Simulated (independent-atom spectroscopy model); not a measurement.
X-ray reflectivity of Al / Rh / Nb / Si

Model calculation of the specular X-ray reflectivity by Parratt recursion with Névot-Croce roughness and Henke factors; no beam divergence or background; θ is the grazing angle of incidence, not 2θ. Photon energy 6930.3 eV; layers from the top.

| layer | density (g/cm³) | thickness (nm) | roughness of its top (nm) |
| --- | --- | --- | --- |
| Al | 2.43 | 27.3 | 0.62 |
| Rh | 10.85 | 3.15 | 0.23 |
| Nb | 7.32 | 37.1 | 0.35 |
| Si | 2.33 | substrate | 0.97 |

(θ (°), log₁₀ R): (0.070, -0.01), (0.090, -0.01), (0.110, -0.01), (0.130, -0.01), (0.150, -0.01), (0.170, -0.02), (0.190, -0.02), (0.210, -0.03), (0.230, -0.04), (0.250, -0.05), (0.270, -0.10), (0.290, -0.25), (0.310, -0.39), (0.330, -0.17), (0.350, -0.14), (0.370, -0.17), (0.390, -0.25), (0.410, -0.36), (0.430, -0.45), (0.450, -0.53), (0.470, -0.54), (0.490, -0.76), (0.510, -0.84), (0.530, -0.93), (0.550, -1.22), (0.570, -1.44), (0.590, -1.25), (0.610, -1.06), (0.630, -1.10), (0.650, -1.31), (0.670, -1.46), (0.690, -1.46), (0.710, -1.51), (0.730, -1.61), (0.750, -1.72), (0.770, -1.74), (0.790, -1.60), (0.810, -1.52), (0.830, -1.61), (0.850, -1.85)

The reflectivity stays below one half from 0.41° on. Away from its ends the grid shows 3 minima deeper than 0.02 in log₁₀ R, and log₁₀ R is -1.9 at 0.85°. Above the critical angle this step would barely resolve the fastest fringes.
